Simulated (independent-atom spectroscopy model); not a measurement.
# X-ray fluorescence of Ti₂MnFeO₆

Material: Ti₂MnFeO₆, density 4.533 g/cm³ (from a DFT-relaxed cell). Calculated with the Sherman equation for a thick sample under monochromatic light: primary fluorescence only, ideal detector. Only a fixed set of main lines is modelled (Kα, Kβ; from Sc Lℓ, Lη, Lα, Lβ1-4,6,15, Lγ1-3; from Gd Mα and Mβ, which are rough), and Siegbahn partners within 80 eV are merged at their weighted mean. Lines under 1 keV or 0.3 % are left out.

Conditions: 12 keV photons, incidence 45°, take-off 45° from the surface.

```
energy (keV)  assignment  relative intensity  depth (μm)
       4.509    Ti Kα1,2                81.3         8.8
       4.932    Ti Kβ1,3                12.4          10
       5.895    Mn Kα1,2                66.3         6.4
       6.400    Fe Kα1,2               100.0         7.7
       6.490    Mn Kβ1,3                10.9         7.9
       7.058    Fe Kβ1,3                11.9         6.8
```

The depth is the 1/e sampling depth of each line in this geometry.

**Question.** How do the shares of the listed intensity compare with the atomic fractions?

**Answer.** Fe: 39.6 % of the intensity, 10.0 % of the atoms; Ti: 33.1 % of the intensity, 20.0 % of the atoms; Mn: 27.3 % of the intensity, 10.0 % of the atoms. Excitation, fluorescence yield and absorption in the matrix differ from line to line. No peak is listed for O (not excited, outside the range or under the cut).
